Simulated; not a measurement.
**Notes on NiC**

```
Ni C
1.0
     3.19948    0.00000    0.00000
     0.00000    3.19948    0.00000
     0.00000    0.00000    3.19948
Ni C
1 1
Direct
  0.00000 0.00000 0.00000
  0.50000 0.50000 0.50000
```

Single point with PBE, no spin polarisation. Cutoff 420 eV, PAW datasets, 11×11×11 Γ-centred k mesh, gaussian filling (width 0.1037 eV).

Stress: The pressure is -33.1 GPa (compression positive), so with the atoms held at these fractions the cell would first shrink.
Forces: The forces vanish by the symmetry of the sites.
Electronic structure: It is a metal, with about 4.2 states/eV a cell as the mean within 0.25 eV of the Fermi level, mostly Ni d (75 %) and C p (18 %).
Contacts: Ni–C at 2.77 Å: least valence density 0.15 e/Å³ and ELF 0.21 there. Ni–Ni at 3.20 Å: least valence density 0.09 e/Å³ and ELF 0.13 there. C–C at 3.20 Å: least valence density 0.08 e/Å³ and ELF 0.10 there. These are pseudo-fields; inside the PAW spheres they differ from the all-electron ones.

Origin: a known structure type with other elements, at an estimated volume, so it need not be a known compound. Caveats: no spin polarisation, so a magnetic state may lie lower; atoms or cell far from equilibrium.

The run behind this (2 atoms in its input) took 10 s (wall time) on one thread (processor not recorded). The program was a development build.
